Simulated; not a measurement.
Relaxation of Al2Cr

The calculation used an electronic-structure code, DFT PBE, scalar-relativistic, plane waves, PAW. (420 eV cutoff, 12×12×16 k-mesh, Gaussian smearing of 0.10 eV, collinear spin)

What was changed in CrB2: B → Al on all its sites, cell and atoms relaxed.

Input:

```yaml
crystal:
  lattice:
    - [4.3177532025, 0.0, 0.0]
    - [-2.1588766012, 3.7392839606, 0.0]
    - [0.0, 0.0, 2.7817307713]
  atoms:
    - { symbol: Cr, position: [0.0, 0.0, 0.0], spin: 2.89 }
    - { symbol: Al, position: [0.3333333333, 0.6666666667, 0.5] }
    - { symbol: Al, position: [0.6666666667, 0.3333333333, 0.5] }
basis:
  ecutwfc: 420
kpoints:
  mp_grid: { grid: [12, 12, 16] }
hamiltonian:
  xc: pbe
scf:
  occupations: { method: gaussian, width: 0.1 }
output:
  forces: true
  stress: true
  eigenvalues: true
  populations: true
magnetization:
  spin_polarized: true
relax:
  adjacent_minimum: "off"
  f_tol: 0.01
  max_steps: 60
  cell: { stress_tol: 0.1 }
```

F is the free energy. Steps run on the plane waves of an earlier cell, but the last one, and at times one on the way, on a freshly chosen basis, so a repeated geometry can differ a little in energy.

Steps:

```tsv
step	F − F(1) (eV)	largest force component (eV/Å)	V (Å³/atom)	P (GPa)
1	0.0000	0.000	14.971	-0.62
2	-0.0016	0.000	14.915	-0.23
3	-0.0018	0.000	14.872	0.04
4	-0.0017	0.000	14.872	0.03
```

Relaxed structure:

```
CELL_PARAMETERS angstrom
4.29833 0.00000 0.00000
-2.14916 3.72246 0.00000
0.00000 0.00000 2.78845
ATOMIC_POSITIONS crystal
Cr 0.00000 0.00000 0.00000
Al 0.33333 0.66667 0.50000
Al 0.66667 0.33333 0.50000
```

Symmetry: P6/mmm, No. 191, hexagonal system. The conventional cell has a = 4.298 Å, b = 4.298 Å, c = 2.788 Å, α = 90.00°, β = 90.00°, γ = 120.00°. Around Cr (site symmetry 6/mmm) lie 2 Cr at 2.79 Å and 12 Al at 2.85 Å. Around Al (site symmetry -6m2) lie 5 Al at 2.48 to 2.79 Å and 6 Cr at 2.85 Å.

The run converged. The run took about 80 core-seconds.